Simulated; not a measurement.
Relaxed-ion elastic tensor of BeRh (CsCl type, space group No. 221) in GPa (Voigt order), DFT-PBEsol with PAW potentials; density 8.91 g/cm³, 10.43 Å³ per atom.

|  | 1 | 2 | 3 | 4 | 5 | 6 |
|---|---|---|---|---|---|---|
| 1 | 409 | 138 | 138 | 0.0 | 0.0 | 0.0 |
| 2 | 138 | 409 | 138 | 0.0 | 0.0 | 0.0 |
| 3 | 138 | 138 | 409 | 0.0 | 0.0 | 0.0 |
| 4 | 0.0 | 0.0 | 0.0 | 106 | 0.0 | 0.0 |
| 5 | 0.0 | 0.0 | 0.0 | 0.0 | 106 | 0.0 |
| 6 | 0.0 | 0.0 | 0.0 | 0.0 | 0.0 | 106 |

**Question.** Is the crystal mechanically stable?

**Answer.** Yes: the smallest eigenvalue of C is 106 GPa.

**Question.** Work out the Voigt, Reuss and Hill averages.

**Answer.** K_V = 229, K_R = 229, K_H = 229; G_V = 118, G_R = 116, G_H = 117 GPa.

**Question.** Give Young's modulus, Poisson's ratio, Pugh's ratio and the universal anisotropy index.

**Answer.** E = 9KG/(3K + G) = 300 GPa; ν = 0.28; K/G = 1.96 (ductile by the Pugh limit of 1.75); A_U = 5G_V/G_R + K_V/K_R − 6 = 0.07.

**Question.** Estimate the sound speeds and the Debye temperature.

**Answer.** v_l = √((K + 4G/3)/ρ) = 6570 m/s, v_t = √(G/ρ) = 3620 m/s, mean 4040 m/s; Θ = (h/k)(3n/4πV)^(1/3) v_m = 550 K.

**Question.** Give the Zener ratio and Young's modulus along [100], [110] and [111].

**Answer.** A = 2C44/(C11 − C12) = 0.78; 1/E = S11 − 2(S11 − S12 − S44/2)Γ with Γ = 0, 1/4, 1/3 gives 340, 289, 275 GPa.

Space group Pm-3m (CsCl type). The cell is a constructed one: a structure type filled with these elements; the Crystallography Open Database copy checked does not list it. Whether it is the stable phase at ambient conditions was not checked. The PBEsol relaxation kept the symmetry of its start; of distortions, only those at the zone centre were tested. The run is not spin-polarised. As this level gives no gap, shear constants depend on the k-mesh and smearing (Fermi–Dirac, 0.1 eV here).

Potentials: the earlier of the program's two PAW sets. The files were generated under PBE; for other functionals the program regenerates the frozen cores, and for LDA and PBEsol the local potential too.
